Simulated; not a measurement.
ScPtN$_{2}$ in space group R-3m (No. 166; Sc on 3b, Pt on 3a, N on 6c) at seven volumes, DFT-r²SCAN with PAW potentials, shape and atoms relaxed at each. One row is withheld.

| V (Å³/atom) | P (GPa) |
|---|---|
| 12.363 | 13.62 |
| 12.771 | 8.34 |
| 13.178 | 3.72 |
| 13.586 | 0.00 |
| 13.993 | -2.96 |
| 14.401 | ? |
| 14.808 | -7.17 |

Task: Fit the shown pressures and predict the withheld one.

Result: Third-order Birch–Murnaghan: P = (3/2)B₀(x^(7/2) − x^(5/2))[1 + (3/4)(B′ − 4)(x − 1)] with x = (V₀/V)^(2/3). Least squares on the six rows gives V₀ = 13.594 Å³/atom, B₀ = 109.0 GPa, B′ = 5.96. At V = 14.401, x = 0.9623 and P = -5.29 GPa. The run itself gave -5.33 GPa.

The start of the workflow was typed in or built on a structure type; neither database checked (COD, Materials Project) lists it. Its standing as an ambient phase is unchecked. The cell was relaxed with r²SCAN under the symmetry of its start; its stability against distortions is not shown here. No spin polarisation was allowed. Spin–orbit coupling is left out wherever it is not named.

Potentials: the earlier of the program's two PAW sets. The files were generated under PBE; for other functionals the program regenerates the frozen cores, and for LDA and PBEsol the local potential too.
